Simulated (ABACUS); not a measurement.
Band structure of CdS (P6_3mc, 4 atoms in the cell; from Materials Project mp-672).

```xyz
4
Lattice="4.1688 0.0000 0.0000 -2.0844 3.6103 0.0000 0.0000 0.0000 6.7796" Properties=species:S:1:pos:R:3 pbc="T T T"
Cd     2.0844     1.2034     3.3913
Cd     0.0000     2.4069     0.0015
S      2.0844     1.2034     5.9442
S      0.0000     2.4069     2.5544
```

Computed with ABACUS with PBE with spin-orbit coupling, numerical atomic orbitals DZP (confined pseudo-atomic orbitals with Gaussian additions; energy shift 0.01 Ry), PseudoDojo 0.4 fully relativistic PBE (tails mended) pseudopotentials.

Settings: basis = DZP numerical atomic orbitals, energy shift 0.01 Ry; KPT = MP 5 5 3 0 0 0; basis_type = lcao; dft_functional = PBE; ecutwfc = 100 Ry; smearing_method = gaussian; smearing_sigma = 0.00367493 Ry; nspin = 4; noncolin = 0; lspinorb = 1; potentials = PseudoDojo 0.4 fully relativistic PBE (tails mended); symmetry = -1; ks_solver = scalapack_gvx; scf_nmax = 100.

The atom-centred basis is finite, which shifts total energies, pressures and forces against plane waves. The run is spin-polarised and ends with a net moment of 0.00 μB in the cell. The structure comes from a collection of computed structures, made at another level of theory; the collection holds predicted forms beside known ones.

**Question.** Predict the gap along the standard path and the places of the band edges.

**Answer.** The gap along the path is 1.29 eV, direct at Γ to within 0.01 eV.

Points are given in units of this cell's reciprocal vectors. Levels in eV from the top of the valence band on the path, bands 49 to 53:
```csv
point,49,50,51,52,53
Γ (0 0 0),-0.01,-0.01,0.00,0.00,1.29
M (0.5 0 0),-1.24,-1.24,-0.73,-0.73,3.86
K (0.333 0.333 0),-1.78,-1.76,-1.55,-1.55,5.05
A (0 0 0.5),-0.37,-0.37,-0.37,-0.37,2.92
L (0.5 0 0.5),-1.26,-1.26,-1.26,-1.26,3.65
H (0.333 0.333 0.5),-1.08,-1.08,-1.07,-1.07,4.47
```

Higher empty bands are left out: an atom-centred basis made for the valence describes them poorly.

The net moment of the cell came out as 0.00 μB.

The atomic orbitals were generated for these runs; they are not ABACUS's published sets and were checked against plane waves on a few crystals only.

“Tails mended”: in these copies of the files the far tail of each local potential was reset to the Coulomb form.
